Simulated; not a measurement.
Data:

TiO$_{2}$:
```cif
data_O8Ti4
_chemical_formula_sum 'Ti4 O8'
_space_group_name_H-M_alt 'I41/amd :1'
_space_group_IT_number 141
_space_group_name_Hall 'I 4bw 2bw -1bw'
_cell_length_a 3.76895
_cell_length_b 3.76895
_cell_length_c 9.56059
_cell_angle_alpha 90.000
_cell_angle_beta 90.000
_cell_angle_gamma 90.000
loop_
_atom_site_label
_atom_site_type_symbol
_atom_site_symmetry_multiplicity
_atom_site_Wyckoff_symbol
_atom_site_fract_x
_atom_site_fract_y
_atom_site_fract_z
_atom_site_occupancy
Ti1 Ti 4 a 0.00000 0.00000 0.00000 1
O1 O 8 e 0.00000 0.00000 0.20739 1
```
(The calculation used a cell of 6 atoms; values per cell refer to that cell.)

This is the PBEsol-relaxed structure.

### Question
All from plane-wave PAW PBEsol, unless another level is named. Estimate the smallest direct gap on the standard path.

### Answer
2.44 eV.

### Question
What about the band gap?

### Answer
2.11 eV (indirect).

### Question
And the hole effective mass?

### Answer
0.89, 1.7, 2.3 mₑ (principal values).

### Question
Give the formation energy from the elements (no fitted shifts).

### Answer
-3.08 eV/atom.

### Question
And the weight of the valence-edge state by species (Voronoi cells)?

### Answer
O 97 %, Ti 3 %.

### Question
Next, the valence-band maximum?

### Answer
on the Γ–X line, 88 % of the way from Γ.

Space group I4_1/amd (anatase). Symmetry was held in the PBEsol relaxation. No spin polarisation was allowed. The references are the lowest solids computed at this level, not always the standard phases (solids in place of the gases).

Potentials: the earlier of the program's two PAW sets. The files were generated under PBE; for other functionals the program regenerates the frozen cores, and for LDA and PBEsol the local potential too.
